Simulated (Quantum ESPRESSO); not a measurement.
# Band energies of SnF$_{4}$ monolayer

```xyz
5
Lattice="4.1191 0.0000 0.0000 0.0000 4.1191 0.0000 0.0000 0.0000 16.8000" Properties=species:S:1:pos:R:3 pbc="T T T"
F      0.0000     0.0000     1.8775
F      2.0595     0.0000     0.0000
F      0.0000     2.0595     0.0000
F      0.0000     0.0000    -1.8775
Sn     0.0000     0.0000     0.0000
```

PBEsol (pw.x of Quantum ESPRESSO, ONCV potentials, with spin-orbit coupling); path MΓXM; energies in eV from the valence-band maximum.

```csv
k (1/Å),point,band 42,band 43,band 44,band 45,band 46,band 47,band 48,band 49
0.00,M,0.00,7.73,7.73,8.64,8.64,9.15,9.15,11.59
0.18,,-0.01,7.14,7.14,9.02,9.02,9.54,9.54,11.51
0.36,,-0.04,6.23,6.23,9.71,9.71,10.17,10.17,11.11
0.54,,-0.09,5.38,5.38,10.35,10.35,10.53,10.53,10.74
0.72,,-0.13,4.70,4.70,10.04,10.04,10.25,10.25,11.31
0.90,,-0.17,4.26,4.26,9.73,9.73,9.97,9.97,11.39
1.08,Γ,-0.19,4.11,4.11,9.62,9.62,9.86,9.86,11.38
1.46,,-0.11,4.79,4.79,10.08,10.08,10.15,10.15,11.04
1.65,,-0.05,5.53,5.53,9.50,9.50,10.68,10.68,11.39
1.84,X,-0.03,5.98,5.98,8.99,8.99,11.22,11.22,11.80
1.99,,-0.03,6.06,6.06,8.98,8.98,11.24,11.24,11.82
2.15,,-0.02,6.31,6.31,8.97,8.97,11.10,11.10,11.44
2.30,,-0.02,6.73,6.73,8.92,8.92,10.33,10.33,11.49
2.60,M,0.00,7.73,7.73,8.64,8.64,9.15,9.15,11.59
```

The PBEsol gap is indirect, 4.11 eV, from M to Γ; the smallest direct gap is 4.29 eV. The valence-band maximum lies 10.63 eV below the vacuum level.

Geometry relaxed with PBEsol.

This is a model layer cut from the bulk structure; whether it is stable on its own was not checked.
